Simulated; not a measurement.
This run works on a generated trial structure, not on a known crystal.

Input and command of a plane-wave DFT calculation:

```yaml
crystal:
  lattice:
    - [3.61027765, 0.0, 0.0]
    - [-1.80513882, 3.12659216, 0.0]
    - [0.0, 0.0, 8.84333807]
  atoms:
    - { symbol: Zr, position: [0.0, 0.0, 0.5] }
    - { symbol: Ti, position: [0.66666667, 0.33333333, 0.83333333], spin: 1.0 }
    - { symbol: Ti, position: [0.33333333, 0.66666667, 0.16666667], spin: -1.0 }
    - { symbol: O, position: [0.0, 0.0, 0.75] }
    - { symbol: O, position: [0.33333333, 0.66666667, 0.41666667] }
    - { symbol: O, position: [0.66666667, 0.33333333, 0.08333333] }
    - { symbol: O, position: [0.66666667, 0.33333333, 0.58333333] }
    - { symbol: O, position: [0.0, 0.0, 0.25] }
    - { symbol: O, position: [0.33333333, 0.66666667, 0.91666667] }
basis:
  ecutwfc: 420
kpoints:
  mp_grid: { grid: [6, 6, 2] }
hamiltonian:
  xc: pbe
scf:
  occupations: { method: gaussian, width: 0.1 }
  lower_state_search: "off"
output:
  forces: true
  stress: true
  eigenvalues: true
  populations: true
magnetization:
  spin_polarized: true
relax:
  adjacent_minimum: "off"
  f_tol: 0.04
  max_steps: 70
  cell: { stress_tol: 0.4 }
```

```bash
dft run input.yaml --threads 1 --pin off --max-ram 2560MiB --backend cpu --events-out ev --progress --plain --runs-dir out
```

Processor: Intel(R) Xeon(R) Processor @ 2.50GHz (Skylake/Cascade Lake), 1 thread, on a host shared with other jobs.

Task: How long does it run, and how much memory does it take?

Result: About 4.1 min, peak memory 0.45 GiB. 
